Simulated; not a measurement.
In plane-wave PAW PBE, MoN in the hexagonal phase (P6_3mc; Mo on 6c, Mo on 2a, N on 6c, N on 2b) relaxes to a = 5.750 Å, c = 5.655 Å. Mo on 6c has 6 nearest neighbours from 2.16 Å (octahedral); Mo on 2a has 6 nearest neighbours from 2.13 Å (octahedral); N on 6c has 6 nearest neighbours from 2.13 Å (trigonal prismatic); N on 2b has 6 nearest neighbours from 2.18 Å (trigonal prismatic). Against the elements it lies at -0.39 eV/atom, with no fitted shifts.

Electronic character: metallic (no gap).

The workflow started from a Materials Project entry (that database holds measured and hypothetical structures alike); the Crystallography Open Database files this formula in space group No. 186, but the cells were not matched. Its standing as an ambient phase is unchecked. Symmetry was held in the PBE relaxation; whether a distortion lowers the energy is not shown. No spin polarisation was allowed. The references are the lowest solids computed at this level, not always the standard phases (solids in place of the gases). Spin–orbit coupling is left out wherever it is not named.

Potentials: the later of the program's two PAW sets.
